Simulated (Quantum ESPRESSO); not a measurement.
```
CELL_PARAMETERS angstrom
      4.04776     0.00000     0.00000
      0.00000     4.04776     0.00000
      0.00000     0.00000     3.92753
ATOMIC_POSITIONS crystal
  Ba 0.50000 0.50000 0.50000
  Ti 0.00000 0.00000 0.00000
  O  0.50000 0.00000 0.00000
  O  0.00000 0.50000 0.00000
  O  0.00000 0.00000 0.50000
```
The cell was made here from a computed Materials Project entry: strained by -2 % along the cube axis and by +1 % across it, atoms relaxed (PBE without dispersion, pw.x of a modified build of Quantum ESPRESSO, symmetry kept). The parent is BaTiO3 in Pm-3m. Stability against distortions was not tested. The run has no spin polarisation.

A lattice sum over point charges, one formal value an element (Ba +2, Ti +4, O -2), with no Sternheimer factor, costs far less than a self-consistent run. Taken along the main axis of each site's self-consistent tensor, it gives:

```tsv
site	V along that axis, point charges (a.u.)
Ba (atom 1)	0.000
Ti (atom 2)	-0.014
O1 (atoms 3, 4)	0.187
O2 (atom 5)	0.219
```

### Question
How do the values of PBE PAW (JTH datasets; density from pw.x of Quantum ESPRESSO, gradients reconstructed from it by a script) compare?

### Answer
```
site  Vzz, PAW (a.u.)  PAW over point charges
----  ---------------  ----------------------
Ba             -0.028                       –
Ti             -0.305                      22
O1              0.306                     1.6
O2              0.162                     0.7
```
  Cores are frozen. Against all-electron runs on small test molecules, this scheme's |Vzz| missed by −2 to +6 % on O. Ba, Ti had no test against all-electron runs. Spin–orbit coupling is left out, a limit on Ba.
